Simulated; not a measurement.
Input:

Input:
```yaml
crystal:
  lattice:
    - [-1.6066991582, 1.6066991582, 1.6066991582]
    - [1.6066991582, -1.6066991582, 1.6066991582]
    - [1.6066991582, 1.6066991582, -1.6066991582]
  atoms:
    - { symbol: Al, position: [0.0, 0.0, 0.0] }
kpoints:
  mp_grid: { grid: [18, 18, 18] }
  band_path:
    path:
      - [[0.0, 0.0, 0.0], [0.5, -0.5, 0.5], [0.0, 0.0, 0.5], [0.0, 0.0, 0.0], [0.25, 0.25, 0.25], [0.5, -0.5, 0.5]]  # Γ-H-N-Γ-P-H
      - [[0.25, 0.25, 0.25], [0.0, 0.0, 0.5]]  # P-N
    npoints: 18
basis: { xc_grid: 2 }
hamiltonian:
  xc: pbesol
  pseudopotentials: { kind: paw }
scf:
  n_extra_bands: 8
  convergence: { dr2_threshold: 0.0000000001 }
  occupations: { method: gaussian, width: 0.1 }
checkpoint: { write: metal.run }
output:
  forces: true
  stress: true
  eigenvalues: true
  cutoff_correction: 700 eV
  dos:
    e_range: [-15.0, 12.0]
    de: 0.05
    nscf_kmesh: { grid: [27, 27, 27] }
    projected: { site_lists: { cell: [Al] } }
```

Output (shortened):

```
Pseudopotential: Al, paw, valence charge 3
Functional definition: PBEsol
Crystal: 1 atoms, lattice volume = 16.591 Å³
Basis set: ecut = 420 eV, 321 PW (Γ), exchange–correlation on 40×40×40 points (8 copies of the dense FFT grid, shifted against one another)
Bands: 10, of which v1, the nominal top of the filled ones, is band 2 counted from 1 (1 counted from 0)
Symmetry: 48 space group operations
Space group: Im-3m (ITA 229), of the structure as read, at distance tolerance 2.6e-5 Å
k-points: 195 of 5832
SCF iter   1: F=—  HF=-524.452725 eV  |F-HF|=—  |Δ(HF+E_count)|=         —  Δρ=4.44e-4  dr2=1.19e-5  ethr=1.77e-3  ⟨swp⟩=4.6  Hψ=13125  notcnv=0  defer=46
preconditioner: auto → none
SCF iter   2: F=—  HF=-524.452725 eV  |F-HF|=—  |Δ(HF+E_count)|=   3.63e-7  Δρ=2.25e-4  dr2=3.06e-6  ethr=3.97e-7  ⟨swp⟩=1.9  Hψ=3742  notcnv=0  defer=82
SCF iter   3: F=—  HF=-524.452725 eV  |F-HF|=—  |Δ(HF+E_count)|=   4.19e-7  Δρ=2.21e-5  dr2=8.67e-8  ethr=1.02e-7  ⟨swp⟩=2.1  Hψ=1745  notcnv=0  defer=82
SCF iter   4: F=—  HF=-524.452725 eV  |F-HF|=—  |Δ(HF+E_count)|=   2.51e-8  Δρ=1.28e-5  dr2=2.48e-8  ethr=2.89e-9  ⟨swp⟩=1.0  Hψ=1454  notcnv=0  defer=82
SCF iter   5: F=—  HF=-524.452725 eV  |F-HF|=—  |Δ(HF+E_count)|=   6.54e-9  Δρ=8.54e-7  dr2=1.26e-10  ethr=8.27e-10  ⟨swp⟩=1.1  Hψ=1480  notcnv=0  defer=82
SCF iter   6: F=-524.452725 eV  HF=-524.452725 eV  |F-HF|=5.80e-12  |Δ(HF+E_count)|=  7.09e-11  Δρ=2.35e-7  dr2=1.03e-11  ethr=3.33e-12  ⟨swp⟩=6.6  Hψ=7084  notcnv=0
SCF 1 converged in 6 iterations: F = -524.452725 eV  dr2 = 1.03e-11
NSCF: frozen V_eff on 110 k-points
NSCF: frozen V_eff on 560 k-points
SCF converged after 6 iterations
Free energy (F): -524.452725 eV
Harris-Foulkes:  -524.452725 eV  (|F-HF|=5.80e-12)
Internal energy: -524.451029 eV  (E = F + TS)
E sigma→0 (E₀):  -524.451877 eV
Entropy (-TS):   -0.001695 eV (-1.695 meV/atom)
Estimated correction to a cutoff of 700 eV: -0.000418 eV
Fermi energy:    7.835337 eV
--- Per-component energies (eV) ---
  E_band       = 10.339160
  E_kinetic    = 22.668093
  E_local      = 9.693290  (includes V_loc(G=0)·N_el)
  E_nonlocal   = 10.551865
  E_hartree    = 0.064177
  E_xc         = -39.358983
  E_vxc        = -29.086269  (∫ρ·V_xc dr)
  E_paw        = -454.703208  (= ΣΔE_a)
  E_vpaw       = -3.616172  (= ΣTr[D̂ρ^β])
  E_aug_tail   = -0.000002  (compensation charges beyond the density's cutoff)
  E_ewald      = -73.385400
  E_core_change = 0.019139  (= ΣΔE_core)
  E_smearing   = -0.001695  (= −TS)
  E_closure    =  0.000000  (closes the sum)
  Σ components = -524.452725   (vs F -524.452725, Δ=0.00e0)
  [band-id]    e_kinetic+e_local+e_nonlocal+2·e_hartree+e_vxc+e_vpaw+e_augmentation_tail = 10.339159   (vs E_band 10.339160, Δ=-1.47e-6)
--- Forces (eV/Å), atoms counted from 1 ---
  atom   1  Al     0.00000000     0.00000000     0.00000000
  max |Σ_I F_I| component: 0.0 eV/Å
--- Stress (GPa, compression-positive) ---
        0.004910       0.000000       0.000000
        0.000000       0.004910       0.000000
        0.000000       0.000000       0.004910
  P = ⅓ Tr σ = 0.0049 GPa (0.049 kbar)
--- Band table (eV; the first three rows and the last of 195) ---
  k-point 0: bands = ["-3.2539", "20.9367", "20.9367", "20.9367", "22.4090", "22.4090", "22.4090", "23.9698", "23.9698", "26.3360"]
  k-point 1: bands = ["-3.1654", "19.8097", "20.2685", "20.5798", "22.0348", "22.8748", "23.2164", "23.2211", "24.0117", "26.8700"]
  k-point 2: bands = ["-2.9004", "17.7171", "19.2986", "19.7834", "21.2396", "22.3127", "23.5314", "24.1902", "24.6209", "28.1547"]
  k-point 194: bands = ["9.6849", "9.6849", "9.6849", "10.8000", "10.8000", "13.3445", "32.5274", "32.5274", "32.5274", "37.8724"]
```

Cost: about 6 core-seconds (a rough figure) on shared cores.

The workflow started from a Materials Project entry (that database holds measured and hypothetical structures alike); the Crystallography Open Database copy checked does not list it. It is not the phase usual at ambient conditions (space group No. 225). The cell was relaxed with PBEsol under the symmetry of its start. At this level the phase is mechanically unstable.

Potentials: the later of the program's two PAW sets.

The program is a plane-wave DFT code.
